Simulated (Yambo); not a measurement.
Absorption of K₂SiF₆ (space group Fm-3m, No. 225) with and without the electron-hole interaction (Yambo, LDA bands; 4×4×4 mesh, 17 valence and 7 conduction bands, static screening with 77 bands and a 3 Ry block, scissor 4.70 eV, Tamm-Dancoff; field along x).

```json
[
 {"E (eV)": "9.45", "Im ε, BSE": "0.05", "Im ε, independent quasiparticles": "0.01"},
 {"E (eV)": "9.55", "Im ε, BSE": "0.05", "Im ε, independent quasiparticles": "0.01"},
 {"E (eV)": "9.65", "Im ε, BSE": "0.06", "Im ε, independent quasiparticles": "0.01"},
 {"E (eV)": "9.75", "Im ε, BSE": "0.07", "Im ε, independent quasiparticles": "0.01"},
 {"E (eV)": "9.85", "Im ε, BSE": "0.08", "Im ε, independent quasiparticles": "0.01"},
 {"E (eV)": "9.95", "Im ε, BSE": "0.09", "Im ε, independent quasiparticles": "0.01"},
 {"E (eV)": "10.05", "Im ε, BSE": "0.10", "Im ε, independent quasiparticles": "0.01"},
 {"E (eV)": "10.15", "Im ε, BSE": "0.12", "Im ε, independent quasiparticles": "0.01"},
 {"E (eV)": "10.25", "Im ε, BSE": "0.15", "Im ε, independent quasiparticles": "0.01"},
 {"E (eV)": "10.35", "Im ε, BSE": "0.19", "Im ε, independent quasiparticles": "0.01"},
 {"E (eV)": "10.45", "Im ε, BSE": "0.24", "Im ε, independent quasiparticles": "0.01"},
 {"E (eV)": "10.55", "Im ε, BSE": "0.31", "Im ε, independent quasiparticles": "0.01"},
 {"E (eV)": "10.65", "Im ε, BSE": "0.43", "Im ε, independent quasiparticles": "0.01"},
 {"E (eV)": "10.75", "Im ε, BSE": "0.62", "Im ε, independent quasiparticles": "0.01"},
 {"E (eV)": "10.85", "Im ε, BSE": "0.99", "Im ε, independent quasiparticles": "0.01"},
 {"E (eV)": "10.95", "Im ε, BSE": "1.75", "Im ε, independent quasiparticles": "0.01"},
 {"E (eV)": "11.05", "Im ε, BSE": "3.34", "Im ε, independent quasiparticles": "0.01"},
 {"E (eV)": "11.15", "Im ε, BSE": "5.05", "Im ε, independent quasiparticles": "0.01"},
 {"E (eV)": "11.25", "Im ε, BSE": "3.69", "Im ε, independent quasiparticles": "0.02"},
 {"E (eV)": "11.35", "Im ε, BSE": "1.96", "Im ε, independent quasiparticles": "0.02"},
 {"E (eV)": "11.45", "Im ε, BSE": "1.12", "Im ε, independent quasiparticles": "0.02"},
 {"E (eV)": "11.55", "Im ε, BSE": "0.73", "Im ε, independent quasiparticles": "0.02"},
 {"E (eV)": "11.65", "Im ε, BSE": "0.55", "Im ε, independent quasiparticles": "0.02"},
 {"E (eV)": "11.75", "Im ε, BSE": "0.47", "Im ε, independent quasiparticles": "0.02"},
 {"E (eV)": "11.85", "Im ε, BSE": "0.48", "Im ε, independent quasiparticles": "0.02"},
 {"E (eV)": "11.95", "Im ε, BSE": "0.62", "Im ε, independent quasiparticles": "0.03"},
 {"E (eV)": "12.05", "Im ε, BSE": "0.94", "Im ε, independent quasiparticles": "0.03"},
 {"E (eV)": "12.15", "Im ε, BSE": "1.09", "Im ε, independent quasiparticles": "0.03"},
 {"E (eV)": "12.25", "Im ε, BSE": "0.75", "Im ε, independent quasiparticles": "0.04"},
 {"E (eV)": "12.35", "Im ε, BSE": "0.52", "Im ε, independent quasiparticles": "0.04"},
 {"E (eV)": "12.45", "Im ε, BSE": "0.46", "Im ε, independent quasiparticles": "0.05"},
 {"E (eV)": "12.55", "Im ε, BSE": "0.53", "Im ε, independent quasiparticles": "0.06"},
 {"E (eV)": "12.65", "Im ε, BSE": "0.72", "Im ε, independent quasiparticles": "0.09"},
 {"E (eV)": "12.75", "Im ε, BSE": "0.72", "Im ε, independent quasiparticles": "0.14"},
 {"E (eV)": "12.85", "Im ε, BSE": "0.63", "Im ε, independent quasiparticles": "0.19"},
 {"E (eV)": "12.95", "Im ε, BSE": "0.69", "Im ε, independent quasiparticles": "0.18"},
 {"E (eV)": "13.05", "Im ε, BSE": "0.93", "Im ε, independent quasiparticles": "0.15"},
 {"E (eV)": "13.15", "Im ε, BSE": "1.23", "Im ε, independent quasiparticles": "0.16"},
 {"E (eV)": "13.25", "Im ε, BSE": "1.62", "Im ε, independent quasiparticles": "0.19"},
 {"E (eV)": "13.35", "Im ε, BSE": "1.52", "Im ε, independent quasiparticles": "0.25"},
 {"E (eV)": "13.45", "Im ε, BSE": "1.20", "Im ε, independent quasiparticles": "0.38"},
 {"E (eV)": "13.55", "Im ε, BSE": "1.15", "Im ε, independent quasiparticles": "0.62"},
 {"E (eV)": "13.65", "Im ε, BSE": "1.05", "Im ε, independent quasiparticles": "0.70"},
 {"E (eV)": "13.75", "Im ε, BSE": "0.83", "Im ε, independent quasiparticles": "0.64"},
 {"E (eV)": "13.85", "Im ε, BSE": "0.89", "Im ε, independent quasiparticles": "0.73"},
 {"E (eV)": "13.95", "Im ε, BSE": "1.04", "Im ε, independent quasiparticles": "0.66"},
 {"E (eV)": "14.05", "Im ε, BSE": "0.94", "Im ε, independent quasiparticles": "0.52"},
 {"E (eV)": "14.15", "Im ε, BSE": "0.81", "Im ε, independent quasiparticles": "0.42"},
 {"E (eV)": "14.25", "Im ε, BSE": "0.65", "Im ε, independent quasiparticles": "0.35"},
 {"E (eV)": "14.35", "Im ε, BSE": "0.52", "Im ε, independent quasiparticles": "0.38"},
 {"E (eV)": "14.45", "Im ε, BSE": "0.42", "Im ε, independent quasiparticles": "0.51"},
 {"E (eV)": "14.55", "Im ε, BSE": "0.43", "Im ε, independent quasiparticles": "0.73"},
 {"E (eV)": "14.65", "Im ε, BSE": "0.47", "Im ε, independent quasiparticles": "0.79"},
 {"E (eV)": "14.75", "Im ε, BSE": "0.44", "Im ε, independent quasiparticles": "0.74"},
 {"E (eV)": "14.85", "Im ε, BSE": "0.44", "Im ε, independent quasiparticles": "0.67"},
 {"E (eV)": "14.95", "Im ε, BSE": "0.38", "Im ε, independent quasiparticles": "0.69"},
 {"E (eV)": "15.05", "Im ε, BSE": "0.37", "Im ε, independent quasiparticles": "0.92"},
 {"E (eV)": "15.15", "Im ε, BSE": "0.35", "Im ε, independent quasiparticles": "1.20"},
 {"E (eV)": "15.25", "Im ε, BSE": "0.31", "Im ε, independent quasiparticles": "1.15"},
 {"E (eV)": "15.35", "Im ε, BSE": "0.35", "Im ε, independent quasiparticles": "0.96"},
 {"E (eV)": "15.45", "Im ε, BSE": "0.36", "Im ε, independent quasiparticles": "0.92"},
 {"E (eV)": "15.55", "Im ε, BSE": "0.37", "Im ε, independent quasiparticles": "0.97"},
 {"E (eV)": "15.65", "Im ε, BSE": "0.41", "Im ε, independent quasiparticles": "0.94"},
 {"E (eV)": "15.75", "Im ε, BSE": "0.34", "Im ε, independent quasiparticles": "0.98"},
 {"E (eV)": "15.85", "Im ε, BSE": "0.30", "Im ε, independent quasiparticles": "1.15"},
 {"E (eV)": "15.95", "Im ε, BSE": "0.28", "Im ε, independent quasiparticles": "1.37"},
 {"E (eV)": "16.05", "Im ε, BSE": "0.23", "Im ε, independent quasiparticles": "1.71"},
 {"E (eV)": "16.15", "Im ε, BSE": "0.22", "Im ε, independent quasiparticles": "2.10"},
 {"E (eV)": "16.25", "Im ε, BSE": "0.21", "Im ε, independent quasiparticles": "2.14"},
 {"E (eV)": "16.35", "Im ε, BSE": "0.19", "Im ε, independent quasiparticles": "1.96"}
]
```

The scissor comes from a G0W0 run whose convergence isn't established. Broadening 0.15 eV. The band window holds all transitions up to 17.1 eV. Fine structure above the onset can come from the mesh.

Geometry of the Materials Project entry, not relaxed at this level; primitive cell a = b = c = 5.6440 Å, α = β = γ = 60.00°.
